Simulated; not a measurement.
# TlCu2S2 as a host for Li

Level of theory: DFT PBE+D3(BJ), scalar-relativistic, plane waves, PAW.

Cutoff 420 eV; k points 12×12×12 on the computed 5-atom cell (Γ-centred); Gaussian smearing, width 0.10 eV; no spin polarisation for the host; each changed cell takes a mesh and smearing chosen by its own gap and starts from the host's moments or customary ones, or runs without spin. Cells and atoms are relaxed to the nearest stationary point that keeps the symmetry of their start (forces under 0.02 to 0.04 eV/Å, stress under 0.1 to 0.2 GPa); energies are at zero smearing, without zero-point or thermal terms.

Relaxed host (gap on the mesh 0 eV):

```xyz
5
Lattice="-1.8585 1.8585 6.7097 1.8585 -1.8585 6.7097 1.8585 1.8585 -6.7097" Properties=species:S:1:pos:R:3 pbc="T T T"
Tl    0.0000    0.0000    0.0000
Cu    0.0000    1.8585    3.3548
Cu    1.8585    0.0000    3.3548
S     0.0000    0.0000    4.7669
S     0.0000    0.0000    8.6525
```

Cases: (1) 1 Li in a 1×1×1 repeat of the cell, at (0.500 0.500 0.000) in fractions of that repeat, 1.94 Å from the nearest atom of the relaxed host.

Task: Give the energy per Li taken from Li metal (negative: uptake is favourable), the mean voltage, the swelling and the final surroundings.

Result:
| case | formula | energy per Li (eV) | mean voltage (V) | ΔV (%) | principal strains (%) | nearest host atoms of the first Li | gap (eV) |
| --- | --- | --- | --- | --- | --- | --- | --- |
| 1 | LiTlCu2S2 | -0.47 | 0.47 | +14.8 | +5.3 +5.3 +3.5 | 2 (S) from 2.17 Å | 0 |

Each ion keeps what symmetry its start has, so a lower place off a symmetric site can be missed, above all for H. A semilocal functional without a U can close the gap of a host with open d shells.

Voltages count 1 electron per Li and hold for the ions inside the host, not for its break-up into other phases.

Relaxed structure of case 1:

```
Tl Cu S Li
1.0
    -1.95730    1.95730    6.94619
     1.95730   -1.95730    6.94619
     1.95730    1.95730   -6.94619
Tl Cu S Li
1 2 2 1
Direct
  0.00000 0.00000 0.00000
  0.75000 0.25000 0.50000
  0.25000 0.75000 0.50000
  0.34378 0.34378 0.00000
  0.65622 0.65622 0.00000
  0.50000 0.50000 0.00000
```

Spin-orbit coupling is left out. Spin polarisation was left out, and a magnetic state may lie lower. An atom lies near a switch of its D3 coefficient C6 between reference coordination numbers, so the dispersion energy changes steeply there and can make or shift the minimum.

Cost: 2 runs of about 2.9 core-minutes in all, on Arm Neoverse V1 (shared hosts).